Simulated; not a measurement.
Relaxed-ion elastic tensor of CoW (rock salt, Fm-3m) in GPa (Voigt order), plane-wave PAW PBEsol; density 14.40 g/cm³, 14.00 Å³ per atom.

```csv
,1,2,3,4,5,6
1,403,183,183,0.0,0.0,0.0
2,183,403,183,0.0,0.0,0.0
3,183,183,403,0.0,0.0,0.0
4,0.0,0.0,0.0,-25.3,0.0,0.0
5,0.0,0.0,0.0,0.0,-25.3,0.0
6,0.0,0.0,0.0,0.0,0.0,-25.3
```

Is the crystal mechanically stable?

No: the smallest eigenvalue of C is -25.3 GPa.

The start of the workflow was typed in or built on a structure type; neither database checked (COD, Materials Project) lists it. Whether it is the stable phase at ambient conditions was not checked. The cell was relaxed with PBEsol under the symmetry of its start. At this level the phase is mechanically unstable. The workflow began spin-polarised and lost its moments. Its formation energy is positive at this level, so the cell may be metastable or incomplete. As this level gives no gap, shear constants depend on the k-mesh and smearing (Fermi–Dirac, 0.1 eV here). Spin–orbit coupling is left out wherever it is not named.

Potentials: the earlier of the program's two PAW sets. The files were generated under PBE; for other functionals the program regenerates the frozen cores, and for LDA and PBEsol the local potential too.
